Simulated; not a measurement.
Li₂CeP₂:
```xyz
5
Lattice="4.1519 0.0000 0.0000 -2.0759 3.5956 0.0000 0.0000 0.0000 6.6565" Properties=species:S:1:pos:R:3 pbc="T T T"
Li     2.0759     1.1985     2.5213
Li     0.0000     2.3971     4.1352
Ce     0.0000     0.0000     0.0000
P      2.0759     1.1985     5.1169
P      0.0000     2.3971     1.5395
```

Relaxed with r²SCAN.

**Question.** Which orbitals make up the states near the band edges in plane-wave PAW r²SCAN?

**Answer.** Top 1 eV of the valence band: P 3p 69 %, Ce 4f 18 %, Ce 5d 8 %. Bottom 1 eV of the conduction band: Ce 4f 91 %. Projections are on Löwdin-orthogonalised atomic valence shells; empty p or d shells of many metals are not among them.

**Question.** Tabulate the density of states.

**Answer.** States/eV per cell of 5 atoms, in 0.25 eV bins, energy from the valence-band maximum.

```csv
E (eV),total,Ce 4f,P 3p,Ce 5d
-7.85,0.00,0.00,0.00,0.00
-7.60,0.00,0.00,0.00,0.00
-7.35,0.00,0.00,0.00,0.00
-7.10,0.00,0.00,0.00,0.00
-6.85,0.00,0.00,0.00,0.00
-6.60,0.00,0.00,0.00,0.00
-6.35,0.00,0.00,0.00,0.00
-6.10,0.00,0.00,0.00,0.00
-5.85,0.00,0.00,0.00,0.00
-5.60,0.00,0.00,0.00,0.00
-5.35,0.00,0.00,0.00,0.00
-5.10,0.00,0.00,0.00,0.00
-4.85,0.00,0.00,0.00,0.00
-4.60,0.00,0.00,0.00,0.00
-4.35,0.00,0.00,0.00,0.00
-4.10,0.00,0.00,0.00,0.00
-3.85,0.00,0.00,0.00,0.00
-3.60,0.00,0.00,0.00,0.00
-3.35,0.00,0.00,0.00,0.00
-3.10,0.00,0.00,0.00,0.00
-2.85,0.49,0.00,0.28,0.11
-2.60,2.09,0.01,1.24,0.45
-2.35,4.22,0.05,2.56,0.86
-2.10,2.54,0.04,1.61,0.46
-1.85,4.25,0.06,2.78,0.78
-1.60,3.34,0.06,2.18,0.77
-1.35,7.11,0.14,4.73,1.92
-1.10,5.86,0.18,4.29,1.01
-0.85,4.13,0.32,2.96,0.58
-0.60,3.67,0.53,2.62,0.30
-0.35,7.12,1.45,4.96,0.40
-0.10,3.18,1.05,1.94,0.10
0.15,0.00,0.00,0.00,0.00
0.40,0.00,0.00,0.00,0.00
0.65,0.00,0.00,0.00,0.00
0.90,5.90,5.66,0.03,0.13
1.15,32.56,31.58,0.26,0.49
1.40,10.61,8.90,0.97,0.47
1.65,5.46,3.95,1.03,0.29
1.90,1.21,0.72,0.36,0.08
2.15,0.46,0.15,0.13,0.14
2.40,0.87,0.05,0.17,0.54
2.65,1.23,0.08,0.24,0.74
2.90,1.53,0.09,0.27,0.96
3.15,2.60,0.13,0.39,1.75
```

Space group P-3m1. The first step of the workflow began from a Materials Project structure, measured or hypothetical; the Crystallography Open Database copy checked does not list it. Its standing as an ambient phase is unchecked. The cell was relaxed with r²SCAN under the symmetry of its start; of distortions, only those at the zone centre were tested. The run is not spin-polarised. The 4f shell is in the valence. No Hubbard U is applied. Scalar-relativistic: spin–orbit coupling is off unless named, which matters more the heavier the elements.

Potentials: the later of the program's two PAW sets.
